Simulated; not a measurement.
## CoAgO₂, first-principles data

CoAgO2:
```
CELL_PARAMETERS angstrom
      2.85954     0.00000     0.00000
     -1.42977     2.47644     0.00000
      0.00000     0.00000    12.28186
ATOMIC_POSITIONS crystal
  Co 0.00000 0.00000 0.00000
  Co 0.00000 0.00000 0.50000
  Ag 0.66667 0.33333 0.75000
  Ag 0.33333 0.66667 0.25000
  O  0.66667 0.33333 0.57779
  O  0.33333 0.66667 0.42221
  O  0.33333 0.66667 0.07779
  O  0.66667 0.33333 0.92221
```

Space group P6_3/mmc (No. 194); conventional cell a = 2.8595 Å, b = 2.8595 Å, c = 12.2819 Å, α = 90.00°, β = 90.00°, γ = 120.00°.

Method: the unnamed program at the r²SCAN level (PAW). Structure relaxed to zero pressure with the same functional. Other levels are named where they apply.

**Cell and energy**

```json
{
  "volume_per_atom": "10.87 Å³",
  "density": "7.59 g/cm³",
  "Formation energy from the elements (no fitted shifts)": "-0.98 eV/atom"
}
```

**Electronic structure**

```json
{
 "band_gap": "1.10 eV (indirect)",
 "valence_band_maximum": "on the K–Γ line, 13 % of the way from K",
 "conduction_band_minimum": "on the Γ–M line, 62 % of the way from Γ (6 equivalent valleys)",
 "smallest_direct_gap_on_the_standard_path": "1.31 eV",
 "electron_effective_mass": "0.51, 0.55, 0.94 mₑ (principal values)",
 "Electron effective mass with spin–orbit coupling": "0.52, 0.55, 0.94 mₑ (principal values)",
 "hole_effective_mass": "1.6, 6.2, 7.0 mₑ (principal values)",
 "Hole effective mass with spin–orbit coupling": "1.7, 7.3, 8.3 mₑ (principal values)",
 "HSE06 gap on the r²SCAN cell": "2.75 eV",
 "Gap with spin–orbit coupling": "1.09 eV"
}
```

**Mechanics**

```json
{
 "Bulk modulus (Birch–Murnaghan fit)": "186 GPa",
 "Pressure derivative B′": "4.6",
 "Elastic constants (relaxed ions, GPa)": "C11 = 320, C12 = 101, C13 = 109, C33 = 432, C44 = 18.6",
 "mechanical_stability": "stable (all eigenvalues of C positive)",
 "hill_bulk_and_shear_moduli": "188 and 58.5 GPa",
 "Young's modulus": "159 GPa",
 "Poisson's ratio": "0.36",
 "debye_temperature_from_the_elastic_constants": "420 K"
}
```

**Dielectric response**

```json
{
 "Electronic dielectric constant ε∞ (DFPT)": "10.4 (xx = yy), 10.1 (zz)",
 "Static dielectric constant ε0 (ions relaxed, cell fixed)": "13.0 (xx = yy), 11.3 (zz)",
 "Born charges (a third of the trace)": "Co +2.11, Ag +1.18, O -1.65 e"
}
```

**Phonons**

```json
{
 "Highest zone-centre frequency (without LO–TO term)": "20.22 THz",
 "zone_centre_stability": "no imaginary mode at Γ"
}
```

**Charges**

```json
{
 "bader_charges": "Co +1.48, Ag +0.51, O -0.99 e"
}
```

The workflow started from a Materials Project entry (that database holds measured and hypothetical structures alike); the Crystallography Open Database copy checked does not list it. Its standing as an ambient phase is unchecked. Symmetry was held in the r²SCAN relaxation. No spin polarisation was allowed. No Hubbard U is applied. The references are the lowest solids computed at this level, not always the standard phases (solids in place of the gases). Scalar-relativistic: spin–orbit coupling is off unless named, which matters more the heavier the elements.

Potentials: the later of the program's two PAW sets.
